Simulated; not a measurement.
## Two inputs for TlCl with Na replacing Tl

Cell: a supercell of TlCl (CsCl type, Pm-3m) built from a Materials Project structure (computed, not necessarily an observed phase), with all atoms left at the host's positions.

Space group Fm-3m (No. 225); a = 15.3499 Å.

```csv
site,Wyckoff,site symmetry,x,y,z
Na,4a,m-3m,0.0000,0.0000,0.0000
Tl2,24d,m.mm,0.0000,0.2500,0.2500
Tl5,8c,-43m,0.2500,0.2500,0.2500
Tl8,24e,4m.m,0.2500,0.5000,0.5000
Tl12,4b,m-3m,0.5000,0.5000,0.5000
Cl17,32f,.3m,0.1250,0.1250,0.1250
Cl21,32f,.3m,0.3750,0.3750,0.3750
```

One atom of each set is listed; the run and its k-mesh use a cell of 32 atoms with edges of 10.85, 10.85, 10.85 Å.

Reference run. Level of theory: DFT, PBE, plane waves and PAW, scalar-relativistic, 420 eV cutoff, Γ-centred 2×2×2 k-points, Fermi–Dirac smearing 0.01 eV.

(1) The input is changed as follows: `hamiltonian.pseudopotentials`: {kind: paw} → {kind: paw, source: dft}. What happens to V_zz (10²¹ V/m²) and η?

## Answers

(1) 

```csv
site,V_zz reference,η reference,V_zz changed,η changed
Na,0.00,–,0.00,–
Tl2,-0.027,0.69,-0.034,0.66
Tl8,-0.059,0.00,-0.061,0.00
Cl17,0.054,0.00,0.050,0.00
Cl21,0.052,0.00,0.052,0.00
```

No V_zz moves by more than 0.01. Other sites without a gradient aren't listed. The cutoff that the program takes moves with it, from 420 to 700 eV. The changed run reads another set of PAW files, with 436 valence electrons a neutral cell instead of 316. SCF iterations: 6 and 10.

On the reference run: The defect repeats with the cell of 32 atoms, so it feels its images: sites between two images don't show the values beside a lone defect, and zeros or small values of η there can come from the images' arrangement. Spin–orbit coupling is left out, which by the program's warning shifts gradients at and beside heavy atoms such as Tl by some per cent, and by up to a factor of two. The neighbours have not yet relaxed around the defect (largest force 0.20 eV/Å), so a real crystal will differ.

Run times: of two timed runs behind this (inputs of 32 atoms), the shorter took 43 s of wall time and the longer 2.9 min, on one thread of Arm Neoverse V2. Launch command: `dft run input.yaml --threads 1 --pin off --max-ram 3072MiB --backend cpu --events-out ev --progress --plain --runs-dir out`. The machines were shared, and the program was a development build.
